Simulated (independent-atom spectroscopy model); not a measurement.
Calculated for a thin film: kinematic factor at the mean atomic weight, Rutherford cross section in the laboratory frame with L'Ecuyer screening, area = atoms × cross section. Energy loss, isotope splitting and nuclear resonances are left out, resolution is ideal, and atoms about as light as the ion give no peak. Conditions: 2 MeV ⁴He ions, scattering angle 120°.

Problem. Which composition gives this spectrum?

```
energy (keV)  relative intensity
        1214                 7.8
        1840               100.0
```

In this model the signal per atom, relative to the largest, is 0.0392 for the peak at 1214, 1.00 for the peak at 1840.

A. Nd₂Mg
B. NdMg₁₂
C. NdMg₂
D. Nd₃Mg

Solution. C. Assignments: 1214 Mg, 1840 Nd. Intensity over signal per atom gives Mg 7.8/0.0392 ≈ 200, Nd 100.0/1.00 ≈ 100, in the ratio 2 : 1.
